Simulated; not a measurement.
LiGaO2 (R-3m), relaxed with HSE06 (plane waves, PAW): a = 2.9064 Å, b = 2.9064 Å, c = 14.4211 Å, α = 90.00°, β = 90.00°, γ = 120.00°.

```
Property              Result
--------------------  ------
gap (eV)                5.96
B₀ by P(V) fit (GPa)     135
```

The same phase is relaxed and computed with PBE in the same code. What are the cell and these values now?

a = 2.9464 Å, b = 2.9464 Å, c = 14.6245 Å, α = 90.00°, β = 90.00°, γ = 120.00°.

* **gap (eV)**: 3.77
* **B₀ by P(V) fit (GPa)**: 120

Standing as an ambient phase not checked: LiGaO2, R-3m (Ga on 3a, Li on 3b, O on 6c). All cells were relaxed under the symmetry of their starts (and spin orders); stability against distortions was not tested throughout. Spin–orbit coupling is left out wherever it is not named.

Potentials: the later of the program's two PAW sets.

The program is a plane-wave DFT code.
